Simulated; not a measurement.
Q: Each is relaxed and computed with PBE in a plane-wave PAW code. Which is the only one with a gap?
A. FeSi, P-6m2 (Fe on 1a, Si on 1f)
B. FeS2, Pnnm (Fe on 2a, S on 4g)
C. Fe2Ge, P4/nmm (Fe on 2a, Fe on 2c, Ge on 2c)
D. FeGe, P-6m2 (Fe on 1a, Ge on 1f)

A: B, FeS2, Pnnm (Fe on 2a, S on 4g). FeS2: gap 0.86 eV (indirect); Fe2Ge: metal; FeSi: metal; FeGe: metal. Spin orders computed, not proven ground states: Fe2Ge, P4/nmm (Fe on 2a, Fe on 2c, Ge on 2c) ferromagnetic; FeSi, P-6m2 (Fe on 1a, Si on 1f) ferromagnetic; FeGe, P-6m2 (Fe on 1a, Ge on 1f) ferromagnetic. Constructed cells (a structure type filled with these elements, in neither database checked): Fe2Ge, P4/nmm (Fe on 2a, Fe on 2c, Ge on 2c); FeSi, P-6m2 (Fe on 1a, Si on 1f); FeGe, P-6m2 (Fe on 1a, Ge on 1f). Began spin-polarised and lost the moments: FeS2, Pnnm (Fe on 2a, S on 4g). All cells were relaxed under the symmetry of their starts (and spin orders); stability against distortions was not tested throughout. Spin–orbit coupling is left out wherever it is not named.

Potentials: the later of the program's two PAW sets.
